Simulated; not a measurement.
Input:

Input:
```yaml
crystal:
  lattice:
    - [3.7821866959, -2.1767378015, 0.0]
    - [3.7821866959, 2.1767378015, 0.0]
    - [0.0, 0.0, 6.8827834757]
  atoms:
    - { symbol: B, position: [0.2994451519, 0.7005548481, 0.5184805082] }
    - { symbol: N, position: [0.630192611, 0.369807389, 0.4627517727] }
    - { symbol: N, position: [0.369807389, 0.630192611, 0.9627517727] }
    - { symbol: B, position: [0.7005548481, 0.2994451519, 0.0184805082] }
    - { symbol: B, position: [0.9679066732, 0.370661791, 0.4811136519] }
    - { symbol: N, position: [0.2966947148, 0.0401951202, 0.4882103022] }
    - { symbol: N, position: [0.0401951202, 0.2966947148, 0.9882103022] }
    - { symbol: B, position: [0.370661791, 0.9679066732, 0.9811136519] }
    - { symbol: B, position: [0.629338209, 0.0320933268, 0.4811136519] }
    - { symbol: N, position: [0.9598048798, 0.7033052852, 0.4882103022] }
    - { symbol: N, position: [0.7033052852, 0.9598048798, 0.9882103022] }
    - { symbol: B, position: [0.0320933268, 0.629338209, 0.9811136519] }
    - { symbol: H, position: [0.3646405898, 0.6353594102, 0.7278738109] }
    - { symbol: H, position: [0.6353594102, 0.3646405898, 0.2278738109] }
kpoints:
  mp_grid: { grid: [7, 7, 4] }
basis: { xc_grid: 2 }
hamiltonian:
  xc: pbe
  dispersion: d3bj
  pseudopotentials: { paw: { folder: ./paw }, kind: paw }
scf:
  occupations: { method: gaussian, width: 0.01 }
relax:
  f_tol: 0.01
  max_steps: 60
  cell: { stress_tol: 0.03 }
output: { eigenvalues: true }
```

Output (shortened):

```
Pseudopotential: B, paw, valence charge 3
Pseudopotential: N, paw, valence charge 5
Pseudopotential: H, paw, valence charge 1
Functional definition: PBE
Crystal: 14 atoms, lattice volume = 113.330 Å³
Basis set: ecut = 420 eV, 2241 PW (Γ), exchange–correlation on 60×60×96 points (8 copies of the dense FFT grid, shifted against one another)
Bands: 39, of which v1, the nominal top of the filled ones, is band 25 counted from 1 (24 counted from 0)
Symmetry: 4 space group operations
Space group: Cmc21 (ITA 36), of the structure as read, at distance tolerance 4.8e-5 Å
k-points: 48 of 196 (time reversal used)
SCF 1 converged in 9 iterations: F = -3284.057317 eV  dr2 = 3.30e-8
relax step   1: F+E_penalty+E_count = -3284.05731749 eV  Δ(F+E_penalty+E_count) = +0.000e0 eV  max|allowed force component| = 1.218e-1 eV/Å  Δτ_max = 0.0000 Å  P = +0.044 GPa  Ω = 113.330 Å³  (9 SCF iters, dr2 threshold 1.00e-7 eV, accepted)
Crystal: 14 atoms, lattice volume = 113.245 Å³
Basis set: ecut = 420 eV, 2249 PW (Γ), exchange–correlation on 60×60×96 points (8 copies of the dense FFT grid, shifted against one another)
SCF 2 converged in 8 iterations: F = -3284.060995 eV  dr2 = 7.14e-7
relax step   2: F+E_penalty+E_count = -3284.06099528 eV  Δ(F+E_penalty+E_count) = -3.678e-3 eV  max|allowed force component| = 8.979e-2 eV/Å  Δτ_max = 0.0156 Å  P = -0.035 GPa  Ω = 113.245 Å³  energy of the carried Pulay correction = +1.932e-4 eV  (8 SCF …
Crystal: 14 atoms, lattice volume = 113.535 Å³
SCF 3 converged in 9 iterations: F = -3284.064226 eV  dr2 = 3.06e-7
relax step   3: F+E_penalty+E_count = -3284.06422554 eV  Δ(F+E_penalty+E_count) = -3.230e-3 eV  max|allowed force component| = 6.181e-2 eV/Å  Δτ_max = 0.0209 Å  P = -0.156 GPa  Ω = 113.535 Å³  energy of the carried Pulay correction = -4.688e-4 eV  (9 SCF …
Crystal: 14 atoms, lattice volume = 112.973 Å³
SCF 4 converged in 11 iterations: F = -3284.068513 eV  dr2 = 3.77e-8
relax step   4: F+E_penalty+E_count = -3284.06851280 eV  Δ(F+E_penalty+E_count) = -4.287e-3 eV  max|allowed force component| = 6.887e-2 eV/Å  Δτ_max = 0.0157 Å  P = -0.009 GPa  Ω = 112.973 Å³  energy of the carried Pulay correction = +8.160e-4 eV  (11 SCF …
Crystal: 14 atoms, lattice volume = 111.630 Å³
Basis set: ecut = 420 eV, 2205 PW (Γ), exchange–correlation on 60×60×96 points (8 copies of the dense FFT grid, shifted against one another)
SCF 5 converged in 11 iterations: F = -3284.042330 eV  dr2 = 6.62e-8
relax step   5: F+E_penalty+E_count = -3284.04233026 eV  Δ(F+E_penalty+E_count) = +2.618e-2 eV  max|allowed force component| = 4.720e-1 eV/Å  Δτ_max = 0.0654 Å  P = +1.070 GPa  Ω = 111.630 Å³  energy of the carried Pulay correction = +3.910e-3 eV  (11 SCF …
Crystal: 14 atoms, lattice volume = 112.992 Å³
SCF 6 converged in 15 iterations: F = -3284.069590 eV  dr2 = 4.60e-11
relax step   6: F+E_penalty+E_count = -3284.06958984 eV  Δ(F+E_penalty+E_count) = -1.077e-3 eV  max|allowed force component| = 4.347e-2 eV/Å  Δτ_max = 0.0069 Å  P = -0.048 GPa  Ω = 112.992 Å³  energy of the carried Pulay correction = +7.729e-4 eV  (15 SCF iters, accepted)
Crystal: 14 atoms, lattice volume = 112.737 Å³
Basis set: ecut = 420 eV, 2225 PW (Γ), exchange–correlation on 60×60×96 points (8 copies of the dense FFT grid, shifted against one another)
SCF 7 converged in 10 iterations: F = -3284.065430 eV  dr2 = 7.30e-8
relax step   7: F+E_penalty+E_count = -3284.06542962 eV  Δ(F+E_penalty+E_count) = +4.160e-3 eV  max|allowed force component| = 1.801e-1 eV/Å  Δτ_max = 0.0337 Å  P = +0.144 GPa  Ω = 112.737 Å³  energy of the carried Pulay correction = +1.357e-3 eV  (10 SCF …
Crystal: 14 atoms, lattice volume = 112.500 Å³
SCF 8 converged in 13 iterations: F = -3284.070921 eV  dr2 = 9.77e-12
relax step   8: F+E_penalty+E_count = -3284.07092068 eV  Δ(F+E_penalty+E_count) = -1.331e-3 eV  max|allowed force component| = 5.153e-2 eV/Å  Δτ_max = 0.0095 Å  P = +0.066 GPa  Ω = 112.500 Å³  energy of the carried Pulay correction = +1.900e-3 eV  (13 SCF iters, accepted)
Crystal: 14 atoms, lattice volume = 112.832 Å³
SCF 9 converged in 7 iterations: F = -3284.070960 eV  dr2 = 3.00e-8
relax step   9: F+E_penalty+E_count = -3284.07096026 eV  Δ(F+E_penalty+E_count) = -3.958e-5 eV  max|allowed force component| = 1.320e-2 eV/Å  Δτ_max = 0.0061 Å  P = -0.035 GPa  Ω = 112.832 Å³  energy of the carried Pulay correction = +1.139e-3 eV  (7 SCF …
Crystal: 14 atoms, lattice volume = 112.814 Å³
SCF 10 converged in 8 iterations: F = -3284.071041 eV  dr2 = 2.14e-9
relax step  10: F+E_penalty+E_count = -3284.07104079 eV  Δ(F+E_penalty+E_count) = -8.053e-5 eV  max|allowed force component| = 3.618e-3 eV/Å  Δτ_max = 0.0028 Å  P = -0.007 GPa  Ω = 112.814 Å³  energy of the carried Pulay correction = +1.180e-3 eV  (8 SCF …
Crystal: 14 atoms, lattice volume = 112.814 Å³
SCF 11 converged in 6 iterations: F = -3284.069901 eV  dr2 = 5.35e-12
relax step  11: F+E_penalty+E_count = -3284.06990085 eV  Δ(F+E_penalty+E_count) = +1.140e-3 eV  max|allowed force component| = 3.644e-3 eV/Å  Δτ_max = 0.0000 Å  P = -0.028 GPa  Ω = 112.814 Å³  stress off target by 3.30e-2 GPa  SCF on the basis re-selected at …
Crystal: 14 atoms, lattice volume = 112.765 Å³
SCF 12 converged in 6 iterations: F = -3284.070024 eV  dr2 = 1.58e-9
relax step  12: F+E_penalty+E_count = -3284.07002357 eV  Δ(F+E_penalty+E_count) = -1.227e-4 eV  max|allowed force component| = 1.341e-3 eV/Å  Δτ_max = 0.0005 Å  P = +0.000 GPa  Ω = 112.765 Å³  energy of the carried Pulay correction = +1.174e-4 eV  (6 SCF …
Crystal: 14 atoms, lattice volume = 112.765 Å³
SCF 13 converged in 6 iterations: F = -3284.069931 eV  dr2 = 7.49e-12
relax step  13: F+E_penalty+E_count = -3284.06993110 eV  Δ(F+E_penalty+E_count) = +9.247e-5 eV  max|allowed force component| = 1.342e-3 eV/Å  Δτ_max = 0.0000 Å  P = -0.001 GPa  Ω = 112.765 Å³  stress off target by 3.45e-3 GPa  SCF on the basis re-selected at …
SCF converged after 6 iterations
Free energy (F): -3284.069931 eV
Harris-Foulkes:  -3284.069931 eV  (|F-HF|=3.64e-12)
Internal energy: -3284.069707 eV  (E = F + TS)
E sigma→0 (E₀):  -3284.069819 eV
Entropy (-TS):   -0.000224 eV (-0.016 meV/atom)
Fermi energy:    6.432649 eV
--- Per-component energies (eV) ---
  E_band       = -115.386443
  E_kinetic    = 1112.605883
  E_local      = -1968.733454  (includes V_loc(G=0)·N_el)
  E_nonlocal   = 259.359158
  E_hartree    = 663.686048
  E_xc         = -569.246731
  E_vxc        = -703.335819  (∫ρ·V_xc dr)
  E_paw        = -1242.019085  (= ΣΔE_a)
  E_vpaw       = -142.658038  (= ΣTr[D̂ρ^β])
  E_aug_tail   = 0.003759  (compensation charges beyond the density's cutoff)
  E_ewald      = -1537.873939
  E_disp       = -1.851345  (pairwise vdW)
  E_smearing   = -0.000224  (= −TS)
  E_closure    = 0.000000  (closes the sum)
  Σ components = -3284.069931   (vs F -3284.069931, Δ=0.00e0)
--- Forces (eV/Å), atoms counted from 1 ---
  atom   1  B      0.00000000    -0.00080169     0.00042080
  atom   2  N      0.00000000     0.00090000     0.00064449
  atom   3  N      0.00000000    -0.00090000     0.00064449
  atom   4  B      0.00000000     0.00080169     0.00042080
  atom   5  B     -0.00028554    -0.00077223    -0.00129787
  atom   6  N     -0.00083084     0.00115992     0.00134195
  atom   7  N     -0.00083084    -0.00115992     0.00134195
  atom   8  B     -0.00028554     0.00077223    -0.00129787
  atom   9  B      0.00028554    -0.00077223    -0.00129787
  atom  10  N      0.00083084     0.00115992     0.00134195
  atom  11  N      0.00083084    -0.00115992     0.00134195
  atom  12  B      0.00028554     0.00077223    -0.00129787
  atom  13  H      0.00000000    -0.00002505    -0.00115349
  atom  14  H      0.00000000     0.00002505    -0.00115349
  max |Σ_I F_I| component: 7.74e-8 eV/Å
--- Stress (GPa, compression-positive) ---
        0.000870       0.000000       0.000000
        0.000000      -0.003447       0.000000
        0.000000       0.000000       0.001056
  P = ⅓ Tr σ = -0.0005 GPa (-0.005 kbar)
--- Band table (eV; the first three rows and the last of 48) ---
  k-point 0: bands = ["-13.1491", "-12.8241", "-9.4689", "-9.4426", "-9.2634", "-9.2391", "-3.3439", "-3.1803", "-3.0899", "-3.0214", "-2.8966", "-2.6700", "-2.6233", "-2.5125", "-1.7678", "0.3756", "2.0394", "2.8045", "3.2108", "3.3221", "3.3435", "3.4711", …
  k-point 1: bands = ["-13.1047", "-12.8752", "-9.4642", "-9.4454", "-9.2597", "-9.2425", "-3.2017", "-3.1576", "-3.0743", "-3.0453", "-2.8968", "-2.6655", "-2.6324", "-2.5775", "-1.6452", "-0.2921", "2.5232", "2.8554", "3.2303", "3.3087", "3.4170", "3.4987", …
  k-point 2: bands = ["-12.9932", "-12.9932", "-9.4538", "-9.4538", "-9.2509", "-9.2509", "-3.1020", "-3.1020", "-3.0554", "-3.0554", "-2.7683", "-2.7683", "-2.6512", "-2.6512", "-1.1716", "-1.1716", "2.8604", "2.8604", "3.2728", "3.2728", "3.5346", "3.5346", …
  k-point 47: bands = ["-11.4949", "-11.4949", "-11.3334", "-11.3334", "-10.1594", "-10.1594", "-3.8298", "-3.8298", "-1.4218", "-1.4218", "-1.2881", "-1.2881", "-0.0741", "-0.0741", "0.6139", "0.6139", "0.9241", "0.9241", "1.0762", "1.0762", "1.7821", …
--- Relaxed structure (11 steps of the walk, 9 accepted, 2 SCFs on fresh bases) ---
  F+E_penalty+E_count = -3284.06993110 eV   max|allowed force component| = 1.342e-3 eV/Å   (the final SCF, on the basis selected at the relaxed cell)
  cell:  # Å, volume = 112.7648 Å³
    - [3.7830576002209124, -2.178897533791189, 0.0]
    - [3.7830576002209124, 2.178897533791189, 0.0]
    - [0.0, 0.0, 6.840121974633106]
  atoms:
    - { symbol: B, position: [0.3089390750889576, 0.6910609249110424, 0.5203051083422214] }
    - { symbol: N, position: [0.6415525098702684, 0.3584474901297316, 0.46801252330001086] }
    - { symbol: N, position: [0.3584474901297316, 0.6415525098702684, 0.9680125233000109] }
    - { symbol: B, position: [0.6910609249110424, 0.3089390750889576, 0.02030510834222141] }
    - { symbol: B, position: [0.9779648651085853, 0.36001187903573734, 0.481761213295577] }
    - { symbol: N, position: [0.30715053400831904, 0.029926780916881307, 0.4872211881275392] }
    - { symbol: N, position: [0.029926780916881307, 0.30715053400831904, 0.9872211881275389] }
    - { symbol: B, position: [0.36001187903573734, 0.9779648651085853, 0.9817612132955769] }
    - { symbol: B, position: [0.6399881209642628, 0.022035134891414843, 0.481761213295577] }
    - { symbol: N, position: [0.9700732190831185, 0.6928494659916808, 0.4872211881275392] }
    - { symbol: N, position: [0.6928494659916808, 0.9700732190831185, 0.9872211881275389] }
    - { symbol: B, position: [0.022035134891414843, 0.6399881209642628, 0.9817612132955769] }
    - { symbol: H, position: [0.35781994629063774, 0.6421800537093623, 0.7214715655115359] }
    - { symbol: H, position: [0.6421800537093623, 0.35781994629063774, 0.2214715655115358] }
```

Cost: very roughly 5 core-minutes on shared cores.

Space group Cmc2_1. The start of the workflow was typed in or built on a structure type; neither database checked (COD, Materials Project) lists it. It is a hypothetical cell of boron nitride layers with hydrogen between them. The run was not spin-polarised, though each B3HN3 unit has an odd number of electrons; a magnetic state, which could lie lower, was not tried. The cell was relaxed with PBE+D3(BJ) under the symmetry of its start; its stability against distortions is not shown here.

Potentials: the earlier of the program's two PAW sets.

The program is a plane-wave DFT code.
